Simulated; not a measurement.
### Question
CuF (zinc blende, space group No. 216) is relaxed with PBE in a plane-wave PAW code. What lattice parameters of the conventional cell result?

### Answer
a = 4.877 Å.

### Question
Is it a metal or does it have a gap at this level?

### Answer
No gap at this level.

Space group F-43m (zinc blende). The workflow started from an entry of the Crystallography Open Database (COD). Its standing as an ambient phase is unchecked. The PBE relaxation kept the symmetry of its start; its stability against distortions is not shown here. No spin polarisation was allowed. The volume moved by 51 % from the start of the relaxation. No Hubbard U is applied. Without spin polarisation and U, an open-shell compound can come out a false metal.

Potentials: the later of the program's two PAW sets.
